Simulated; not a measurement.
TbMg:
```yaml
crystal:
  lattice:
    - [3.80831, 0.00000, 0.00000]
    - [0.00000, 3.80831, 0.00000]
    - [0.00000, 0.00000, 3.80831]
  atoms:
    - { symbol: Tb, position: [0.50000, 0.50000, 0.50000] }
    - { symbol: Mg, position: [0.00000, 0.00000, 0.00000] }
```

Relaxed with r²SCAN. Special points in fractions of this cell's reciprocal vectors: Γ (0.000, 0.000, 0.000); X (0.000, 0.500, 0.000); M (0.500, 0.500, 0.000); R (0.500, 0.500, 0.500).

### Question
List the band energies nearest the Fermi level at these points for plane-wave PAW r²SCAN.

### Answer
In eV from the Fermi level; about four levels below and three above (degenerate sets whole), none deeper than 8.9 eV; points with the same levels are listed once.

| k | below | above |
|---|---|---|
| Γ ↑ | -5.92 -5.92 -5.92 -4.64 -0.93 -0.93 | 3.89 3.89 3.89 |
| X ↑ | -4.65 -3.61 -2.98 -0.15 | 1.59 1.59 4.21 |
| M ↑ | -2.78 -1.08 -0.21 -0.21 | 2.21 2.21 4.87 |
| R ↑ | -4.69 -1.51 -1.51 -1.51 | 2.41 3.30 3.30 3.30 |
| Γ ↓ | -5.61 -1.03 | 0.28 0.28 0.28 |
| X ↓ | -2.60 -2.57 -1.05 | 0.25 0.34 0.34 |
| M ↓ | -2.53 -1.08 | 0.24 0.24 0.31 0.31 |
| R ↓ | -1.23 -1.07 -1.07 -1.07 | 0.28 0.28 0.28 |

Space group Pm-3m (CsCl type). The workflow started from a Materials Project entry (that database holds measured and hypothetical structures alike); the Crystallography Open Database files this formula in space group No. 221, but the cells were not matched. Whether it is the stable phase at ambient conditions was not checked. The cell was relaxed with r²SCAN under the symmetry of its start; its stability against distortions is not shown here. The run started spin-polarised and the final state is ferromagnetic, the only order run, not a proven ground state. The cell computed holds one magnetic atom, so no antiferromagnetic order was within reach. The 4f shell is in the valence, and the state reached may lie above the lowest one. Other orbital occupations within this spin state were not tried. No Hubbard U is applied. Scalar-relativistic: spin–orbit coupling is off unless named, which matters more the heavier the elements.

Potentials: the later of the program's two PAW sets.
